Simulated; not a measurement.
Input and command of a calculation (plane waves; scalar-relativistic PAW potentials unless the input names others):

```yaml
crystal:
  lattice:
    - [3.2086006992, 0.0, 0.0]
    - [-1.6043003496, 2.7787297161, 0.0]
    - [0.0, 0.0, 11.0394720976]
  atoms:
    - { symbol: Zr, position: [0.6666666667, 0.3333333333, 0.8866819105] }
    - { symbol: Zr, position: [0.3333333333, 0.6666666667, 0.3866819105] }
    - { symbol: Zr, position: [0.6666666667, 0.3333333333, 0.6133180895] }
    - { symbol: Zr, position: [0.3333333333, 0.6666666667, 0.1133180895] }
    - { symbol: O, position: [0.0, 0.0, 0.75] }
    - { symbol: O, position: [0.0, 0.0, 0.25] }
basis:
  ecutwfc: 420
kpoints:
  mp_grid: { grid: [12, 11, 5] }
hamiltonian:
  xc: pbe
scf:
  occupations: { method: gaussian, width: 0.1 }
  max_iter: 100
output:
  forces: true
  eigenvalues: true
  stress: true
```

```bash
dft run input.yaml --threads 1 --pin off --max-ram 2560MiB --backend cpu --events-out ev --progress --plain --runs-dir out
```

Abridged log:
```
Warning: crystal.symmetry: narrowed to the stabiliser of the k-point mesh — unitary ops 24 → 4; excluded 20 operations that carry a point of the 12×11×5 mesh (shift [0, 0, 0]) off the mesh (the run samples exactly the mesh kpoints.mp_grid names, as under crystal.symmetry.detect: false, and its converged state has the mesh's symmetry, not the crystal's; ε∞, the Born charges and the force constants of a linear response (`dielectric:` by the response, `phonons.method: dfpt`) are averaged over those of the crystal's operations that the state keeps within a tolerance, where `mesh_tensors`, `unavera ...
Basis set: ecut = 420 eV, 1969 PW (Γ), exchange–correlation on 48×48×150 points (8 copies of the dense FFT grid, shifted against one another)
Bands: 36, of which v1, the nominal top of the filled ones, is band 30 counted from 1 (29 counted from 0)
Symmetry: 4 space group operations
k-points: 201 of 660
SCF iter   1: F=—  HF=-17874.807318 eV  |F-HF|=—  |Δ(HF+E_count)|=         —  Δρ=6.64e-3  dr2=4.85e-2  ethr=1.77e-3  ⟨swp⟩=4.5  Hψ=27466  notcnv=0
SCF iter   2: F=—  HF=-17874.802312 eV  |F-HF|=—  |Δ(HF+E_count)|=   5.01e-3  Δρ=3.66e-3  dr2=2.42e-2  ethr=8.08e-5  ⟨swp⟩=2.0  Hψ=9597  notcnv=0
SCF iter   3: F=—  HF=-17874.800599 eV  |F-HF|=—  |Δ(HF+E_count)|=   1.71e-3  Δρ=2.11e-3  dr2=6.43e-3  ethr=4.04e-5  ⟨swp⟩=2.0  Hψ=8857  notcnv=0
SCF iter   4: F=—  HF=-17874.799119 eV  |F-HF|=—  |Δ(HF+E_count)|=   1.48e-3  Δρ=6.23e-4  dr2=4.59e-4  ethr=1.07e-5  ⟨swp⟩=2.0  Hψ=9823  notcnv=0
SCF iter   5: F=—  HF=-17874.799093 eV  |F-HF|=—  |Δ(HF+E_count)|=   2.61e-5  Δρ=1.12e-4  dr2=1.25e-5  ethr=7.65e-7  ⟨swp⟩=2.0  Hψ=9190  notcnv=0
SCF iter   6: F=—  HF=-17874.799095 eV  |F-HF|=—  |Δ(HF+E_count)|=   1.86e-6  Δρ=2.35e-5  dr2=4.98e-7  ethr=2.08e-8  ⟨swp⟩=2.3  Hψ=10685  notcnv=0
SCF iter   7: F=-17874.799095 eV  HF=-17874.799095 eV  |F-HF|=1.02e-8  |Δ(HF+E_count)|=   2.61e-7  Δρ=5.61e-6  dr2=2.52e-8  ethr=1.67e-10  ⟨swp⟩=9.1  Hψ=31089  notcnv=0
SCF 1 converged in 7 iterations: F = -17874.799095 eV  dr2 = 2.52e-8
SCF converged after 7 iterations
Free energy (F): -17874.799095 eV
Harris-Foulkes:  -17874.799095 eV  (|F-HF|=1.02e-8)
Internal energy: -17874.786320 eV  (E = F + TS)
E sigma→0 (E₀):  -17874.792708 eV
Entropy (-TS):   -0.012775 eV (-2.129 meV/atom)
Fermi energy:    14.861860 eV
--- Forces (eV/Å), atoms counted from 1 ---
  atom   1  Zr     0.00126237     0.00062501    -0.01379162
  atom   2  Zr    -0.00126237    -0.00062501    -0.01379162
  atom   3  Zr     0.00126237     0.00062501     0.01379162
  atom   4  Zr    -0.00126237    -0.00062501     0.01379162
  atom   5  O      0.00072511    -0.00093627     0.00000000
  atom   6  O     -0.00072511     0.00093627     0.00000000
--- Stress (GPa, compression-positive) ---
        0.043745       0.017042       0.000000
        0.017042       0.078110       0.000000
        0.000000       0.000000       0.068521
  P = ⅓ Tr σ = 0.0635 GPa (0.635 kbar)
```

One setting here is unusual or wrong in general: a mesh that breaks the symmetry (kpoints.mp_grid.grid: [12, 12, 4] → [12, 11, 5]). For this cell it did little harm to the result: the run converged in 7 SCF iterations with an energy at zero smearing 0.06 meV/atom above the reference's, pressure 0.06 GPa, largest force 0.014 eV/Å, no gap on the mesh. The program drops the symmetry operations that the mesh breaks, which leaves more k-points to solve, 201 here. A reference run on usual settings, whose relaxation ended at this geometry, converged, and the end of its own relaxation has pressure 0.07 GPa, largest force 0.008 eV/Å, no gap on the mesh.

The run took 28 s on 1 thread of Arm Neoverse V2, on a shared host, peak memory 0.69 GiB.